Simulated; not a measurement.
Ti3AlC (anti-perovskite, space group No. 221), a = 4.1668 Å, b = 4.1668 Å, c = 4.1668 Å, α = 90.00°, β = 90.00°, γ = 90.00°.

Relaxed with r²SCAN.

Which orbitals make up the states near the Fermi level in r²SCAN (plane waves, PAW)?

Within 0.5 eV of the Fermi level: Ti 3d 91 %. Projections are on Löwdin-orthogonalised atomic valence shells; empty p or d shells of many metals are not among them.

Tabulate the density of states.

States/eV per cell of 5 atoms, in 0.25 eV bins, energy from the Fermi level.

```tsv
E (eV)	total	Ti 3d	C 2p	Al 3p
-7.85	0.00	0.00	0.00	0.00
-7.60	0.00	0.00	0.00	0.00
-7.35	0.22	0.05	0.00	0.00
-7.10	0.57	0.12	0.01	0.01
-6.85	1.36	0.16	0.10	0.02
-6.60	1.59	0.15	0.16	0.06
-6.35	1.46	0.16	0.17	0.09
-6.10	1.29	0.19	0.19	0.10
-5.85	1.07	0.24	0.20	0.08
-5.60	0.79	0.27	0.26	0.04
-5.35	1.68	0.59	0.59	0.10
-5.10	2.01	0.68	0.72	0.13
-4.85	2.12	0.71	0.77	0.15
-4.60	2.39	0.80	0.90	0.20
-4.35	2.77	0.92	1.00	0.31
-4.10	2.20	0.76	0.86	0.20
-3.85	2.03	0.73	0.88	0.13
-3.60	2.24	0.84	1.04	0.11
-3.35	2.21	0.82	1.09	0.10
-3.10	2.32	0.84	1.14	0.14
-2.85	3.94	1.54	1.39	0.61
-2.60	3.59	1.47	0.73	1.01
-2.35	3.26	1.42	0.35	1.22
-2.10	3.93	1.94	0.21	1.49
-1.85	8.01	4.63	0.21	2.79
-1.60	3.13	2.26	0.07	0.72
-1.35	0.89	0.81	0.02	0.02
-1.10	1.57	1.46	0.03	0.01
-0.85	2.06	1.91	0.04	0.01
-0.60	2.48	2.30	0.05	0.01
-0.35	2.56	2.38	0.04	0.01
-0.10	2.59	2.41	0.03	0.02
0.15	3.32	3.03	0.04	0.06
0.40	5.34	4.78	0.12	0.09
0.65	8.71	7.76	0.24	0.17
0.90	4.24	3.59	0.12	0.20
1.15	3.47	2.93	0.07	0.15
1.40	4.83	4.32	0.12	0.13
1.65	5.84	5.53	0.05	0.07
1.90	10.78	9.96	0.06	0.14
2.15	3.22	3.12	0.01	0.03
2.40	1.65	1.60	0.01	0.02
2.65	1.69	1.51	0.03	0.11
2.90	2.73	2.36	0.08	0.17
3.15	4.47	3.72	0.21	0.26
```

Space group Pm-3m (anti-perovskite). The workflow started from a Materials Project entry (that database holds measured and hypothetical structures alike); the Crystallography Open Database copy checked does not list it. Its standing as an ambient phase is unchecked. The cell was relaxed with r²SCAN under the symmetry of its start; its stability against distortions is not shown here. No spin polarisation was allowed.

Potentials: the later of the program's two PAW sets.
